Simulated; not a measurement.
**FGe₂ as a free-standing sheet: computed properties**

FGe2:
```xyz
6
Lattice="4.0618 0.0000 0.0000 -2.0309 3.5176 0.0000 0.0000 0.0000 41.0000" Properties=species:S:1:pos:R:3 pbc="T T F"
Ge     2.0309     1.1725    18.5492
Ge     0.0000     0.0000    19.2752
Ge     0.0000     0.0000    21.7248
Ge     0.0000     2.3451    22.4508
F      2.0309     1.1725    16.8135
F      0.0000     2.3451    24.1865
```
Free-standing layer in the xy plane with vacuum along z and no interaction between images.

Method: r²SCAN+D4 (plane waves, PAW). Lattice and atoms are relaxed at this level; other levels are named.

Structure:

- In-plane lattice = a = 4.062 Å
- Distance between the outermost nuclei = 7.37 Å

Electronic structure:

Band gap: 0.46 eV (direct)
Valence-band maximum: at Γ
Conduction-band minimum: at Γ
Ionisation potential (Kohn–Sham): 7.23 eV
Electron affinity (Kohn–Sham): 6.77 eV
Electron effective mass, in the valley at Γ: 0.066 mₑ
Hole effective mass, in the valley at Γ: band 1: 0.65 mₑ; band 2: 0.040 mₑ
Electron effective mass with spin–orbit coupling, in the valley at Γ: 0.066 mₑ
Hole effective mass with spin–orbit coupling, in the valley at Γ: 0.067 mₑ
Gap with spin–orbit coupling: 0.37 eV
HSE06 gap on the r²SCAN+D4 cell: 0.87 eV
HSE06 ionisation potential: 7.58 eV

Charges:

Bader charges: Ge -0.05 to +0.73, F -0.69 e

Space group P-3m1 (diamond (111) sheet of 2 bilayers). The layer was typed in or built on a layer type; whether it exists free-standing was not checked. Symmetry was held in the r²SCAN+D4 relaxation; its stability against distortions is not shown here. Scalar-relativistic: spin–orbit coupling is off unless named, which matters more the heavier the elements.

Potentials: the later of the program's two PAW sets.
